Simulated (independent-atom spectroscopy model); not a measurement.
Model calculation of the specular X-ray reflectivity by Parratt recursion with Névot-Croce roughness and Henke factors; no beam divergence or background; θ is the grazing angle of incidence, not 2θ. Photon energy 10000 eV (λ = 1.2398 Å).

Question: A film of In₂O₃ lies on SrTiO₃ (density 5.12 g/cm³, roughness 0.63 nm). What thickness, density and surface roughness give this curve?

(θ (°), log₁₀ R): (0.090, -0.02), (0.130, -0.02), (0.170, -0.04), (0.210, -0.05), (0.250, -0.09), (0.290, -0.26), (0.330, -0.91), (0.370, -1.42), (0.410, -1.39), (0.450, -1.72), (0.490, -2.22), (0.530, -2.21), (0.570, -2.17), (0.610, -2.39), (0.650, -2.79), (0.690, -2.90), (0.730, -2.78), (0.770, -2.86), (0.810, -3.14), (0.850, -3.44), (0.890, -3.39), (0.930, -3.32), (0.970, -3.44), (1.010, -3.73), (1.050, -3.93), (1.090, -3.84), (1.130, -3.81), (1.170, -3.96), (1.210, -4.24), (1.250, -4.37), (1.290, -4.28), (1.330, -4.28), (1.370, -4.44), (1.410, -4.70), (1.450, -4.78), (1.490, -4.71), (1.530, -4.73), (1.570, -4.91), (1.610, -5.14), (1.650, -5.19), (1.690, -5.14), (1.730, -5.19), (1.770, -5.36), (1.810, -5.56), (1.850, -5.61), (1.890, -5.59), (1.930, -5.65), (1.970, -5.81), (2.010, -5.99), (2.050, -6.04), (2.090, -6.04), (2.130, -6.11), (2.170, -6.27), (2.210, -6.43), (2.250, -6.49), (2.290, -6.50), (2.330, -6.58), (2.370, -6.74), (2.410, -6.88), (2.450, -6.95)

Answer: The curve was made with thickness 17.8 nm, density 7.05 g/cm³ and roughness 0.5 nm. In a fit the fringe spacing fixes the thickness, the fringe contrast, and the critical angle where the film's is the higher one, the density, and the decay at high angle the roughness. Three successive clear minima on this grid, from 1.45° to 1.85°, give λ/(2Δsin θ) ≈ 18 nm without a refraction correction.
